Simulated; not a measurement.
Starting cell, ZrN (rock salt):

```
CELL_PARAMETERS angstrom
      0.00000     2.29737     2.29737
      2.29737     0.00000     2.29737
      2.29737     2.29737     0.00000
ATOMIC_POSITIONS crystal
  N  0.00000 0.00000 0.00000
  Zr 0.50000 0.50000 0.50000
```

In this cell atom 2 (Zr, nearest neighbour N at 2.297 Å; its periodic images, 3.2 Å or more away, move with it) is moved by s along Cartesian z, unit vector (0.000, 0.000, 1.000); all other atoms and the cell stay fixed.

The numbers are results of PBE (plane waves to 420 eV, PAW, scalar-relativistic), not measurements. k mesh 14×14×14 (Γ-centred), Fermi-Dirac smearing 0.05 eV. Energies are smeared free energies. Left out: 4 of 11 points, with atoms too close for the PAW data. With partly filled bands, energies and forces of such displacements shift with the k mesh and the smearing. ZrN is run without spin polarisation. ZrN was relaxed with its symmetry unable to fall. ΔE is measured from the undisplaced structure. The last digit holds for this mesh only.

| s (Å) | ΔE (meV/cell) |
|---|---|
| -0.414 | 959.7 |
| -0.276 | 398.0 |
| -0.138 | 96.8 |
| 0.000 | 0.0 |
| 0.138 | 96.8 |
| 0.276 | 398.0 |
| 0.414 | 959.7 |

What force constant k = d²E/ds² at s = 0 does the table give?

10 eV/Å². It is the second difference of the nearest points, corrected with the next pair.

With k = 9.93 eV/Å² from the forces, is the well harmonic out to s = 0.414 Å?

½ks² = 851 meV/cell against the computed 960 meV/cell, so the well is stiffer than harmonic there.

(A displaced cell: forces are minus the slopes of the energy, force constants its curvatures, and phonons follow from these.)
